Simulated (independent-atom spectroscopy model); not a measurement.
Model calculation of the angle-resolved photoelectron peak ratio of a uniform film on a substrate, with effective attenuation lengths from TPP-2M inelastic mean free paths (nominal band gaps) corrected for elastic scattering by the single-scattering albedo, Dirac-Hartree-Slater cross sections, magic-angle geometry in the dipole approximation. Angles are from the surface normal. Film SrTiO₃ (4.86 g/cm³) on Al₂O₃ (3.95 g/cm³), photon energy 1486.7 eV, peaks Ti 2p3/2 (film) and Al 2s (substrate).

Attenuation lengths: 1.73 nm for the film peak in the film, 2.20 nm for the substrate peak in the film and 2.81 nm in the substrate.

**Question.** The model is R = R∞·[1 − exp(−d/(L_f cos θ))]/exp(−d/(L_s cos θ)), with L_f and L_s the lengths of the film and substrate peaks in the film, and R∞ = 1.420 the ratio of the two bulk signals. How thick is the film?

| emission angle (°) | film/substrate ratio |
| --- | --- |
| 0 | 73.3 |
| 10 | 77.9 |
| 20 | 94.6 |
| 30 | 135 |
| 40 | 246 |

**Answer.** d = 8.7 nm. At normal emission 1 − exp(−d/L_f) = 0.993 and exp(−d/L_s) = 0.0193, which gives R ≈ 73.3.
